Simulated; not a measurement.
InAgTe$_{2}$:
```
CELL_PARAMETERS angstrom
     -3.26004     3.26004     6.41745
      3.26004    -3.26004     6.41745
      3.26004     3.26004    -6.41745
ATOMIC_POSITIONS crystal
  In 0.50000 0.50000 0.00000
  In 0.25000 0.75000 0.50000
  Te 0.37500 0.37193 0.49693
  Te 0.62807 0.12500 0.00307
  Te 0.87500 0.87807 0.50307
  Te 0.12193 0.62500 0.99693
  Ag 0.00000 0.00000 0.00000
  Ag 0.75000 0.25000 0.50000
```

Tensor components refer to the Cartesian frame of this cell.

Task: Give the proper piezoelectric stress tensor with relaxed ions from r²SCAN in a plane-wave PAW code.

Result: In C/m², rows x, y, z, Voigt columns; mesh uncertainty up to 0.01.
```
0.00  0.00  0.00  0.08  0.00  0.00
0.00  0.00  0.00  0.00  0.08  0.00
0.00  0.00  0.00  0.00  0.00  0.03
```

The elastic tensor of the same run (GPa):

```
52.9  35.4  36.1   0.0   0.0   0.0
35.4  52.9  36.1   0.0   0.0   0.0
36.1  36.1  52.6   0.0   0.0   0.0
 0.0   0.0   0.0  19.9   0.0   0.0
 0.0   0.0   0.0   0.0  19.9   0.0
 0.0   0.0   0.0   0.0   0.0  19.9
```

Task: Convert to strain constants d = e·S.

Result: In pC/N:
```
0.0  0.0  0.0  4.0  0.0  0.0
0.0  0.0  0.0  0.0  4.0  0.0
0.0  0.0  0.0  0.0  0.0  1.3
```

Space group I-42d (chalcopyrite). The cell was relaxed with r²SCAN under the symmetry of its start. No spin polarisation was allowed. Signs of piezoelectric constants follow the polarity of the cell as given. Spin–orbit coupling is left out wherever it is not named.

Potentials: the later of the program's two PAW sets.
